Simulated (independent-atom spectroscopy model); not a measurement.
**X-ray reflectivity of BN / MgO**

Simulated: specular X-ray reflectivity by Parratt recursion with Névot-Croce roughness and Henke factors; no beam divergence or background; θ is the grazing angle of incidence, not 2θ. Photon energy 17479.3 eV; layers from the top.

```
layer  density (g/cm³)  thickness (nm)  roughness of its top (nm)
   BN             2.03              46                       0.21
  MgO             3.58       substrate                       0.49
```

(θ (°), log₁₀ R): (0.060, 0.00), (0.070, 0.00), (0.080, 0.00), (0.090, 0.00), (0.100, -0.02), (0.110, 0.00), (0.120, -0.02), (0.130, -0.44), (0.140, -1.36), (0.150, -1.65), (0.160, -1.27), (0.170, -1.62), (0.180, -3.70), (0.190, -2.02), (0.200, -1.82), (0.210, -2.24), (0.220, -5.14), (0.230, -2.41), (0.240, -2.22), (0.250, -2.59), (0.260, -4.71), (0.270, -2.81), (0.280, -2.54), (0.290, -2.81), (0.300, -4.18), (0.310, -3.23), (0.320, -2.82), (0.330, -2.98), (0.340, -3.88), (0.350, -3.73), (0.360, -3.11), (0.370, -3.14), (0.380, -3.74), (0.390, -4.38), (0.400, -3.42), (0.410, -3.30), (0.420, -3.68), (0.430, -4.99), (0.440, -3.78), (0.450, -3.49), (0.460, -3.69), (0.470, -4.65), (0.480, -4.22), (0.490, -3.71), (0.500, -3.76), (0.510, -4.35), (0.520, -4.78), (0.530, -3.98), (0.540, -3.86), (0.550, -4.22), (0.560, -5.22), (0.570, -4.31), (0.580, -4.01), (0.590, -4.19), (0.600, -4.97), (0.610, -4.72), (0.620, -4.21), (0.630, -4.22), (0.640, -4.72), (0.650, -5.21)

The reflectivity stays below one half from 0.13° on. Away from its ends the grid shows 12 minima deeper than 0.02 in log₁₀ R, and log₁₀ R is -5.2 at 0.65°.
